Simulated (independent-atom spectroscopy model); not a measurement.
Model calculation of the refractive index n = 1 − δ + i β from Henke atomic scattering factors, independent atoms; the tables cover 30 eV to 30 keV.

The intended calculation: Dy₃Sb₄Pd₈, density 10.39 g/cm³, photon energy 1253.6 eV.

Q: This was typed. What does the program do?

```yaml
formula: Dy3Sb4Pd8
density: 10.39   # g/cm3
photon_energy: 1.2536   # eV
```

A: It refuses the input: photon energy outside the tables. The energy was typed in keV where eV is read. The sound input gives δ = 8.312e-04 and β = 3.016e-04.
